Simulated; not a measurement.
Question: Each is relaxed and computed with PBEsol in a plane-wave PAW code. Which is the only one with a gap?
(A) ZnSnO3, R3c (Zn on 6a, Sn on 6a, O on 18b)
(B) CaZn2Sb2, P-3m1 (Ca on 1a, Zn on 2d, Sb on 2d)
(C) SnGe, Pmma (Ge on 2e, Ge on 2f, Sn on 2e, Sn on 2f)
(D) SnSb, rock salt

Answer: A, ZnSnO3, R3c (Zn on 6a, Sn on 6a, O on 18b). ZnSnO3: gap 1.25 eV (direct); SnSb: metal; CaZn2Sb2: metal; SnGe: metal. Typed or built starts, not in the databases checked: SnGe, Pmma (Ge on 2e, Ge on 2f, Sn on 2e, Sn on 2f). Standing as an ambient phase not checked: SnSb, rock salt; CaZn2Sb2, P-3m1 (Ca on 1a, Zn on 2d, Sb on 2d). All cells were relaxed under the symmetry of their starts (and spin orders); stability against distortions was not tested throughout. Spin–orbit coupling is left out wherever it is not named.

Potentials: the later of the program's two PAW sets.
